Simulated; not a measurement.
MgO (space group Pm-3n). The slice is one period of a {100} plane (indices of the conventional cell) through atoms, with edges u (5.59 Å) and v (5.59 Å, at 90° to u); positions are given as fractions (u, v). Atoms: Mg at (0.50, 0.50); O at (0.00, 0.00).

These are PBEsol (plane waves to 420 eV, PAW, scalar-relativistic) values and carry that method's errors. k mesh 5×5×5. Near the nuclei the fields are pseudised (PAW); where an atom keeps semicore shells as valence, they peak there. MgO was relaxed with its symmetry unable to fall. This structure of MgO comes from the Materials Project and wasn't matched to a measured cell, so whether it has been observed is unchecked; the measured ambient cells at hand have space group No. 225.

```
v \ u   0.00   0.09   0.19   0.28   0.38   0.47   0.56   0.66   0.75   0.84   0.94
-----  -----  -----  -----  -----  -----  -----  -----  -----  -----  -----  -----
0.94   0.012  0.008  0.001  0.000  0.000  0.000  0.000  0.000  0.000  0.002  0.011
0.84   0.003  0.002  0.000  0.000  0.000  0.001  0.001  0.000  0.000  0.001  0.002
0.75   0.000  0.000  0.000  0.000  0.000  0.000  0.000  0.000  0.000  0.000  0.000
0.66   0.000  0.000  0.000  0.000  0.001  0.001  0.001  0.000  0.000  0.000  0.000
0.56   0.000  0.001  0.001  0.000  0.001  0.000  0.000  0.001  0.000  0.001  0.000
0.47   0.000  0.001  0.001  0.000  0.001  0.000  0.000  0.001  0.000  0.001  0.000
0.38   0.000  0.000  0.000  0.000  0.001  0.001  0.001  0.001  0.000  0.000  0.000
0.28   0.000  0.000  0.000  0.000  0.000  0.000  0.000  0.000  0.000  0.000  0.000
0.19   0.001  0.001  0.000  0.000  0.000  0.001  0.001  0.000  0.000  0.000  0.001
0.09   0.010  0.005  0.001  0.000  0.000  0.001  0.001  0.000  0.000  0.002  0.008
0.00   0.001  0.010  0.001  0.000  0.000  0.000  0.000  0.000  0.000  0.003  0.012
```

Values: density of the highest valence band (whole band, smooth part) in e/Å³. 

**Question.** Around which element is the density of the highest valence band (whole band, smooth part) largest on this plane?

**Answer.** O. Mean over a disc round each atom, of radius 0.45 times the shortest bond: O 0.007, Mg 0.000 e/Å³.
